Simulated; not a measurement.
**Question.** Each is relaxed and computed with LDA in a plane-wave PAW code. Which is the only one with a gap?
A) TiC, CsCl type
B) TiO2, rutile
C) Ti5Si, R32 (Ti on 6c, Ti on 9d, Si on 3b)
D) TiSi, CsCl type

**Answer.** B, TiO2, rutile. TiO2: gap 1.86 eV (direct); TiSi: metal; Ti5Si: metal; TiC: metal. Constructed cells (a structure type filled with these elements, in neither database checked): TiSi, CsCl type; TiC, CsCl type. Not the usual ambient phase: TiC, CsCl type. Standing as an ambient phase not checked: Ti5Si, R32 (Ti on 6c, Ti on 9d, Si on 3b). Unstable at this level: TiSi, CsCl type; TiC, CsCl type. All cells were relaxed under the symmetry of their starts (and spin orders); stability against distortions was not tested throughout. Rows with no word on spin ran without spin polarisation.

Potentials: the later of the program's two PAW sets.
